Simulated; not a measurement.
SnO, in the lowest of the structures calculated here: P4/nmm, origin choice 1 (No. 129), tP4, AFLOW prototype AB_tP4_129_a_c (B10, as in PbO); a = b = 3.8074 Å, c = 4.9410 Å, α = β = γ = 90.00°; Sn 2c (0.000, 0.500, 0.268); O 2b (0.500, 0.500, 0.500). Calculation: r2SCAN (plane waves to 500 eV, PAW, scalar-relativistic). Element references, the lowest calculated here: Sn (Fd-3m), O (C2/m, ferromagnetic, forced by one molecule a cell; α-O2 is antiferromagnetic); gases are represented by their molecular solids.

Total energies (eV/atom, σ → 0; comparable only within this code, potentials and settings):

```csv
phase,E (eV/atom)
SnO (P4/nmm),-3303.705
Sn (Fd-3m),-6038.705
O (C2/m),-566.013
SnO2 (P4₂/mnm),-2392.095
```

### Question
What is the formation energy of this P4/nmm form of SnO from the elements?

### Answer
E_f = -3303.705 − [1 × (-6038.705) + 1 × (-566.013)] / 2 = -1.35 eV/atom (-2.7 eV per formula unit).

### Question
Is it stable against the other phases calculated?

### Answer
No: SnO → 0.5 SnO2 + 0.5 Sn (SnO2 P4₂/mnm, Sn Fd-3m) releases 0.04 eV/atom.

Hull of the energies calculated here, no anion corrections, zero temperature, no zero-point energy; an uncalculated phase could lie lower. Values are rounded to 0.01 eV/atom. Spin-orbit coupling is missing from these energies, which matters for elements this heavy. The compounds carry no spin polarisation.
